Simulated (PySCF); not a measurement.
**What different calculations give for HFZn (SMILES [F][ZnH])**

**Molecular properties.** Dipole moment: 2.18 D (HF/def2-TZVPD, PySCF) [1]. Dipole moment: 2.20 D (M06-2X/def2-TZVPD, PySCF) [1]. Highest occupied level: -12.56 eV (HF/def2-TZVPD, PySCF) [1]. Highest occupied level: -10.78 eV (M06-2X/def2-TZVPD, PySCF) [1]. Mean static polarisability: 21.5 bohr³ (HF/def2-TZVPD, PySCF) [1]. Mean static polarisability: 23.6 bohr³ (M06-2X/def2-TZVPD, PySCF) [1]. Orbital gap: 13.43 eV (HF/def2-TZVPD, PySCF) [1]. Orbital gap: 10.41 eV (M06-2X/def2-TZVPD, PySCF) [1].

[1] gas phase, geometry PBE0-D3(BJ)/def2-TZVP.

Read each number with its level of theory.
